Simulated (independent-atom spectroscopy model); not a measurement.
Computed as the mass-weighted sum of elemental attenuation coefficients from the Elam tables.

**Question.** What fraction of a narrow beam of 40 keV photons passes 0.056 mm of ThCd₅ (density 9 g/cm³)?

**Answer.** The formula mass is 794.0 g/mol (xraylib weights).

```
element  atoms  mass fraction  μ/ρ (cm²/g)  product
     Th      1         0.2922        18.65    5.449
     Cd      5         0.7078        17.77    12.58
```

The sum is μ/ρ = 18.03 cm²/g, so μ = 162.3 cm⁻¹ and the transmission is exp(−μt) = 0.403.
